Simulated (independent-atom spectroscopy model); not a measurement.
**X-ray reflectivity of InSb / Ni / SiC / InP**

Simulated: specular X-ray reflectivity by Parratt recursion with Névot-Croce roughness and Henke factors; no beam divergence or background; θ is the grazing angle of incidence, not 2θ. Photon energy 10000 eV; layers from the top.

```csv
layer,density (g/cm³),thickness (nm),roughness of its top (nm)
InSb,5.44,19.3,0.17
Ni,7.88,3.79,0.1
SiC,2.87,44.6,0.27
InP,4.81,substrate,0.32
```

| θ (°) | log₁₀ R |
| --- | --- |
| 0.06 | -0.02 |
| 0.07 | -0.02 |
| 0.08 | -0.02 |
| 0.09 | -0.02 |
| 0.1 | -0.03 |
| 0.11 | -0.03 |
| 0.12 | -0.03 |
| 0.13 | -0.04 |
| 0.14 | -0.04 |
| 0.15 | -0.05 |
| 0.16 | -0.05 |
| 0.17 | -0.06 |
| 0.18 | -0.07 |
| 0.19 | -0.07 |
| 0.2 | -0.08 |
| 0.21 | -0.10 |
| 0.22 | -0.11 |
| 0.23 | -0.16 |
| 0.24 | -0.17 |
| 0.25 | -0.24 |
| 0.26 | -0.39 |
| 0.27 | -0.56 |
| 0.28 | -0.95 |
| 0.29 | -2.39 |
| 0.3 | -1.21 |
| 0.31 | -0.95 |
| 0.32 | -0.93 |
| 0.33 | -0.85 |
| 0.34 | -0.80 |
| 0.35 | -0.88 |
| 0.36 | -1.12 |
| 0.37 | -1.52 |
| 0.38 | -1.96 |
| 0.39 | -2.48 |
| 0.4 | -2.73 |
| 0.41 | -1.90 |
| 0.42 | -1.52 |
| 0.43 | -1.40 |
| 0.44 | -1.40 |
| 0.45 | -1.43 |

The reflectivity stays below one half from 0.26° on. Away from its ends the grid shows 2 minima deeper than 0.02 in log₁₀ R, and log₁₀ R is -1.4 at 0.45°.
